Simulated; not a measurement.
**Question.** Each is relaxed and computed with plane-wave PAW r²SCAN. Which alone has a direct gap?
A) MgCdS2, P4/mmm (Mg on 1d, Cd on 1a, S on 1b, S on 1c)
B) BeS, rock salt
C) MgS, P4_2/mmc (Mg on 2c, S on 2e)
D) MnS, nearly rock salt

**Answer.** C, MgS, P4_2/mmc (Mg on 2c, S on 2e). MgS: gap 1.68 eV (direct); MgCdS2: gap 0.73 eV (indirect); BeS: gap 1.33 eV (indirect); MnS: gap 1.70 eV (indirect). Spin orders computed, not proven ground states: MnS, nearly rock salt antiferromagnetic. Constructed cells (a structure type filled with these elements, in neither database checked): MgS, P4_2/mmc (Mg on 2c, S on 2e). Typed or built starts, not in the databases checked: BeS, rock salt. Standing as an ambient phase not checked: MgCdS2, P4/mmm (Mg on 1d, Cd on 1a, S on 1b, S on 1c). Perhaps ordered models of mixed-site phases: MgCdS2, P4/mmm (Mg on 1d, Cd on 1a, S on 1b, S on 1c). Unstable at this level: MgS, P4_2/mmc (Mg on 2c, S on 2e). All cells were relaxed under the symmetry of their starts (and spin orders); stability against distortions was not tested throughout. Scalar-relativistic: spin–orbit coupling is off unless named, which matters more the heavier the elements.

Potentials: the later of the program's two PAW sets.
